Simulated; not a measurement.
Ge₂Pt in space group Pnnm (No. 58; Ge on 4g, Pt on 2a) is relaxed with PBEsol (plane waves, PAW). What lattice parameters of the conventional cell result?

a = 5.779 Å, b = 6.202 Å, c = 2.920 Å.

Give the free coordinates with the occupied sites.

In one choice of origin and axes:

| atom | site | symmetry | x | y | z |
|---|---|---|---|---|---|
| Ge | 4g | ..m | 0.1672 | 0.6279 | 0.0000 |
| Pt | 2a | ..2/m | 0.0000 | 0.0000 | 0.0000 |

Is it a metal or does it have a gap at this level?

No gap at this level.

The first step of the workflow began from a Materials Project structure, measured or hypothetical; the Crystallography Open Database files this formula in space group No. 58, but the cells were not matched. Its standing as an ambient phase is unchecked. Symmetry was held in the PBEsol relaxation; of distortions, only those at the zone centre were tested. The run is not spin-polarised. Spin–orbit coupling is left out wherever it is not named.

Potentials: the later of the program's two PAW sets.
